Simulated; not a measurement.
Mg₂SO (ordering on zincblende): G0W0 against its settings

Mg₂SO as one 4-atom ordering (R3m) on the zincblende lattice, relaxed with r2SCAN; one-shot G0W0 without spin-orbit coupling. No spin polarisation and no zero-point or thermal motion; the cell was built from a prototype and may be hypothetical.

```yaml
crystal:
  lattice:
    - [1.79712, 1.03757, 6.02967]
    - [-1.79712, 1.03757, 6.02967]
    - [0.00000, -2.07514, 6.02967]
  atoms:
    - { symbol: O, position: [0.00111, 0.00111, 0.00111] }
    - { symbol: S, position: [0.50261, 0.50261, 0.50261] }
    - { symbol: Mg, position: [0.63672, 0.63672, 0.63672] }
    - { symbol: Mg, position: [0.10956, 0.10956, 0.10956] }
```

Gaps are read over the mesh points alone. G0W0 values are finite-basis, finite-mesh values.

| start | potentials | frequency model | mesh | empty bands | screening cutoff (eV) | Kohn-Sham gap (eV) | G0W0 gap (eV) | rough cost |
| --- | --- | --- | --- | --- | --- | --- | --- | --- |
| PBE | PAW | contour deformation | 4×4×4 | 109 | 80 | 1.30 | 2.66 | 90 core-seconds |
| HSE06 | PAW | contour deformation | 4×4×4 | 253 | 140 | 2.36 | 3.57 | 9 core-minutes |
| r2SCAN | PAW | contour deformation | 4×4×4 | 253 | 140 | 1.84 | 3.29 | 7 core-minutes |
| PBE | PAW | Godby-Needs pole | 4×4×4 | 253 | 140 | 1.30 | 2.91 | 6 core-minutes |
| PBE | PAW | contour deformation | 6×6×6 | 109 | 80 | 1.31 | 2.71 | 11 core-minutes |

G0W0 moves the gap on the mesh from 1.30 eV (PBE) to 2.66 eV (direct at Γ). Renormalisation factors Z lie between 0.74 and 0.81.

A 6×6×6 mesh in place of 4×4×4 changes the opening over PBE by +0.04 eV (the gap on the mesh by +0.05 eV). r2SCAN runs take a wave cutoff of 500 eV.

Hardware for the timed runs behind this: 2 threads of Arm Neoverse V2. The hosts were shared with other jobs. The program was a development build.
